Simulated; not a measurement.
B:
```
B
1.0
    1.70377     0.00000     0.00000
   -0.85189     1.47551     0.00000
    0.00000     0.00000    26.00000
B
1
Direct
  0.00000   0.00000   0.50000
```
Free-standing layer in the xy plane with vacuum along z and no interaction between images.

Relaxed with r²SCAN+D4.

Problem. All from r²SCAN+D4 (plane waves, PAW), unless another level is named. Give the electronic character.

Solution. metallic.

Problem. Predict the work function.

Solution. About 3.5 eV: 3.41 eV with the Fermi level from a 42×42 k-mesh, 3.55 eV with that from the 60×60 mesh of the density of states.

Space group P6/mmm (flat triangular-type). The layer was typed in or built on a layer type; whether it exists free-standing was not checked. It is flat by the symmetry kept. The cell was relaxed with r²SCAN+D4 under the symmetry of its start; whether a distortion lowers the energy is not shown.

Potentials: the later of the program's two PAW sets.
